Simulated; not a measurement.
Given:

AlN:
```yaml
crystal:
  lattice:
    - [0.00000, 2.01522, 2.01522]
    - [2.01522, 0.00000, 2.01522]
    - [2.01522, 2.01522, 0.00000]
  atoms:
    - { symbol: Al, position: [0.50000, 0.50000, 0.50000] }
    - { symbol: N, position: [0.00000, 0.00000, 0.00000] }
```

This is the HSE06-relaxed structure.

Problem. All from the unnamed program at the HSE06 level (PAW), unless another level is named. Give the Bader charges.

Solution. Al +2.53, N -2.53 e.

Space group Fm-3m (rock salt). This is a known high-pressure phase of the composition, computed here at zero pressure and temperature. The cell was relaxed with HSE06 under cubic symmetry; its stability against distortions is not shown here. The volume moved by -34 % from a tenorite-type starting cell, which collapsed to rock salt in a PBEsol pre-relaxation.

Potentials: the later of the program's two PAW sets.
